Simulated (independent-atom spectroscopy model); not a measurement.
LiCoPO₄: X-ray fluorescence

Material: LiCoPO₄, density 3.651 g/cm³ (from a DFT-relaxed cell). Simulated primary fluorescence of a thick homogeneous sample (Sherman equation, xraylib cascade cross sections); no secondary enhancement or detector response. Only a fixed set of main lines is modelled (Kα, Kβ; from Sc Lℓ, Lη, Lα, Lβ1-4,6,15, Lγ1-3; from Gd Mα and Mβ, which are rough), and Siegbahn partners within 80 eV are merged at their weighted mean. Lines under 1 keV or 0.3 % are left out.

Conditions: 22.163 keV photons, incidence 45°, take-off 45° from the surface.

```csv
energy (keV),assignment,relative intensity,depth (μm)
6.925,"Co Kα1,2",100.0,32
7.649,"Co Kβ1,3",17.1,40
```

The depth is the 1/e sampling depth of each line in this geometry.

No peak is listed for Li, P, O: its lines are not excited, lie outside the range or fall under the cut.
